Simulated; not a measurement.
The computed numbers are results of LDA, scalar-relativistic (no spin polarisation) in a plane-wave PAW code at 600 eV, 8×8×4 k-mesh, Gaussian smearing of 0.05 eV; PAW files: the program's generated set soft_2.

A crystal of composition XTe, relaxed at this level of theory, gives this pattern between 10° and 80°.

Cu Kα1 powder pattern (kinematic, no thermal factors).
2θ (°) (relative intensity): 22.00 (6), 25.38 (100), 31.91 (86), 40.09 (50), 40.73 (30), 44.87 (12), 46.20 (6), 48.05 (19), 52.13 (22), 58.48 (11), 61.72 (29), 62.19 (9), 64.31 (16), 67.74 (20), 72.85 (9), 73.27 (11), 74.55 (8), 76.61 (5), 77.17 (1)

Q: Which lattice and cell does the pattern come from?

A: Hexagonal, space group P6_3/mmc (No. 194), a = 4.494 Å, b = 4.494 Å, c = 8.074 Å, α = 90.00°, β = 90.00°, γ = 120.00°. The line positions fix the lattice at most, not the space group, and lines under 1 % of the strongest aren't listed; this is the group of the computed cell.

A compound XTe has these computed properties.

```json
{
 "Band gap": "zero (metallic)",
 "Density of states at the Fermi level": "0.53 states/(eV·atom)",
 "f electrons (orthogonalised atomic orbitals)": "X 0.46",
 "Formation energy from the elements (0 K, uncorrected)": "-1.50 eV/atom",
 "Bulk modulus (Birch–Murnaghan)": "57 GPa"
}
```

Sites: X on 2c, Te on 2a.

Q: Which element is X?
A. Ra
B. Th
C. Ac
D. Pa

A: C. X is Ac, so the compound is AcTe.

This is a trial structure made by placing the elements on a prototype's sites, so it needn't be the stable form.

No spin–orbit coupling, a notable omission for heavy elements.

Wall times with 4 atoms in the input, where recorded: LDA fixed-volume relaxation (4 runs), 23 to 31 s each; LDA single point, 44 s. They ran on 4 threads (processor not recorded). This isn't a like-for-like benchmark. The program was a development build.
